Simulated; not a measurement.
Sb2Mo:
```
CELL_PARAMETERS angstrom
      1.71227    -6.43660     0.00000
      1.71227     6.43660     0.00000
      0.00000     0.00000     5.93854
ATOMIC_POSITIONS crystal
  Mo 0.90191 0.09809 0.50006
  Mo 0.09809 0.90191 0.00006
  Sb 0.56074 0.43926 0.36025
  Sb 0.43926 0.56074 0.86025
  Sb 0.29229 0.70771 0.21470
  Sb 0.70771 0.29229 0.71470
```

Relaxed with r²SCAN.

Q: Give the Bader charges and basin volumes of the independent atoms, plane-wave PAW r²SCAN.

A: 

```json
[
 {"atom": "Mo1", "Bader charge (e)": "+0.34", "Bader volume (Å³)": "17.5"},
 {"atom": "Sb3", "Bader charge (e)": "-0.20", "Bader volume (Å³)": "23.3"},
 {"atom": "Sb5", "Bader charge (e)": "-0.14", "Bader volume (Å³)": "24.7"}
]
```

Space group Cmc2_1. The start of the workflow was typed in or built on a structure type; neither database checked (COD, Materials Project) lists it. Whether it is the stable phase at ambient conditions was not checked. The r²SCAN relaxation kept the symmetry of its start; whether a distortion lowers the energy is not shown. No spin polarisation was allowed. The volume moved by -16 % from the start of the relaxation. Spin–orbit coupling is left out wherever it is not named.

Potentials: the earlier of the program's two PAW sets. The files were generated under PBE; for other functionals the program regenerates the frozen cores, and for LDA and PBEsol the local potential too.
